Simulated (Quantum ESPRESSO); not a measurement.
## Quadrupole interaction in N2 (changed cell)

```
N
1.0
    4.16723     0.00000     0.00000
   -2.08361     3.60893     0.00000
    0.00000     0.00000     7.00600
N
4
Direct
  0.33333   0.66667   0.32322
  0.66667   0.33333   0.67678
  0.66667   0.33333   0.82322
  0.33333   0.66667   0.17678
```
The cell was made here from a computed Materials Project entry: N1 and its equivalents moved by 0.04 Å along (0.00, 0.00, -1.00), space group kept. The parent is N2 in P6₃/mmc; whether this form has been observed was not checked. Stability against distortions was not tested.

Principal values are ordered |Vxx| ≤ |Vyy| ≤ |Vzz|, η = (Vxx − Vyy)/Vzz, and C_Q = eQVzz/h is given by its size. Cores are frozen. Against all-electron runs on small test molecules, this scheme's |Vzz| missed by under 1 % on N. The structure is static (0 K, no zero-point motion).

Quadrupole moments taken as inputs (sizes, barn, from the tables of PySCF and pymatgen): ¹⁴N 0.0204.

Problem. What do the calculations give at each independent site (field gradients by a PBE PAW density (pw.x of a modified build of Quantum ESPRESSO, JTH datasets) with the all-electron reconstruction of Petrilli and co-workers, 25 Ha, k-mesh 6×6×3 through Γ)?

Solution. 
```
site                  site symmetry  Vzz (a.u.)   η_Q  ∣C_Q∣ (MHz)
--------------------  -------------  ----------  ----  -----------
N (atoms 1, 2, 3, 4)             3m      -1.343  0.00   6.44 (¹⁴N)
```
